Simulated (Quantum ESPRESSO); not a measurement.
LiP(HO)2: field gradients at the nuclei

```yaml
crystal:
  lattice:
    - [4.74692, -2.75587, 0.00000]
    - [4.74692, 2.75587, 0.00000]
    - [-2.11828, 0.00000, 6.23973]
  atoms:
    - { symbol: Li, position: [0.25030, 0.74970, 0.00000] }
    - { symbol: Li, position: [0.74970, 0.25030, 0.00000] }
    - { symbol: H, position: [0.64309, 0.04669, 0.41565] }
    - { symbol: H, position: [0.35691, 0.95331, 0.58435] }
    - { symbol: H, position: [0.95331, 0.35691, 0.58435] }
    - { symbol: H, position: [0.04669, 0.64309, 0.41565] }
    - { symbol: P, position: [0.81046, 0.81046, 0.27439] }
    - { symbol: P, position: [0.18954, 0.18954, 0.72561] }
    - { symbol: O, position: [0.91684, 0.91684, 0.14430] }
    - { symbol: O, position: [0.08316, 0.08316, 0.85570] }
    - { symbol: O, position: [0.64362, 0.64362, 0.15709] }
    - { symbol: O, position: [0.35638, 0.35638, 0.84291] }
```
Geometry: a computed entry of the Materials Project; it was not checked against measured cells. It is LiP(HO)2 in C2/m; whether this form has been observed was not checked. Stability against distortions was not tested. Forces on the atoms reach 0.25 eV/Å at this level.

Principal values are ordered |Vxx| ≤ |Vyy| ≤ |Vzz|, η = (Vxx − Vyy)/Vzz, and C_Q = eQVzz/h is given by its size. Cores are frozen. Against all-electron runs on small test molecules, this scheme's |Vzz| missed by −3 to +1 % on H, −2 to +6 % on O. P had no test against all-electron runs.

Quadrupole moments taken as inputs (sizes, barn, from the tables of PySCF and pymatgen): ⁷Li 0.0401, ²H 0.00286, ¹⁷O 0.0256.

Problem. What do the calculations give at each independent site (field gradients by a PBE PAW density (pw.x of a modified build of Quantum ESPRESSO, JTH datasets) with the all-electron reconstruction of Petrilli and co-workers, 30 Ha, k-mesh 5×5×4 through Γ)?

Solution. 
| site | site symmetry | Vzz (10²¹ V/m²) | η_Q | ∣C_Q∣ (MHz) |
|---|---|---|---|---|
| Li (atoms 1, 2) | 2 | under 0.2 | – | under 0.19 (⁷Li) |
| H (atoms 3, 4, 5, 6) | 1 | 1.56 | 0.01 | 0.11 (²H) |
| P (atoms 7, 8) | m | 0.72 | 0.04 | – |
| O1 (atoms 9, 10) | m | 8.00 | 0.16 | 4.95 (¹⁷O) |
| O2 (atoms 11, 12) | m | 8.08 | 0.15 | 5.00 (¹⁷O) |
